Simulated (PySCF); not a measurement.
A molecule has these computed properties:

| Property | Value |
|---|---|
| dipole moment (PBE/def2-TZVPD, PySCF; gas phase, geometry B3LYP-D3(BJ)/def2-TZVP) | 1.80 D |
| mean static polarisability (PBE/def2-TZVPD, PySCF; gas phase, geometry PBE0-D3(BJ)/def2-TZVP) | 42.4 bohr³ |
| mean static polarisability (r2SCAN/def2-TZVPD, PySCF; gas phase, geometry B3LYP-D3(BJ)/def2-TZVP) | 41.1 bohr³ |
| dipole moment (r2SCAN/def2-TZVPD, PySCF; gas phase, geometry B3LYP-D3(BJ)/def2-TZVP) | 1.92 D |
| dipole moment (CAM-B3LYP/def2-TZVPD, PySCF; gas phase, geometry PBE0-D3(BJ)/def2-TZVP) | 2.11 D |
| mean static polarisability (CAM-B3LYP/def2-TZVPD, PySCF; gas phase, geometry PBE0-D3(BJ)/def2-TZVP) | 40.0 bohr³ |
| mean static polarisability (PBE/def2-TZVPD, PySCF; gas phase, geometry B3LYP-D3(BJ)/def2-TZVP) | 42.7 bohr³ |
| dipole moment (PBE/def2-TZVPD, PySCF; gas phase, geometry PBE0-D3(BJ)/def2-TZVP) | 1.73 D |

Q: Which substance is it?
(A) FZn (SMILES [F][Zn], multiplicity 2)
(B) HIZn (SMILES [ZnH][I])
(C) HOZn (SMILES [OH][Zn], multiplicity 2)
(D) ClZn (SMILES [Cl][Zn], multiplicity 2)

A: C, HOZn (SMILES [OH][Zn], multiplicity 2). The others differ: FZn (SMILES [F][Zn], multiplicity 2) has dipole moment 2.95 D (r2SCAN/def2-TZVPD, PySCF; gas phase, geometry PBE0-D3(BJ)/def2-TZVPD) and mean static polarisability 32.4 bohr³ (r2SCAN/def2-TZVPD, PySCF; gas phase, geometry PBE0-D3(BJ)/def2-TZVPD); HIZn (SMILES [ZnH][I]) has dipole moment 1.33 D (CAM-B3LYP/def2-TZVPD, PySCF; gas phase, geometry B3LYP-D3(BJ)/def2-TZVP) and mean static polarisability 62.3 bohr³ (CAM-B3LYP/def2-TZVPD, PySCF; gas phase, geometry B3LYP-D3(BJ)/def2-TZVP); ClZn (SMILES [Cl][Zn], multiplicity 2) has dipole moment 2.92 D (CAM-B3LYP/def2-TZVPD, PySCF) and mean static polarisability 47.2 bohr³ (CAM-B3LYP/def2-TZVPD, PySCF).
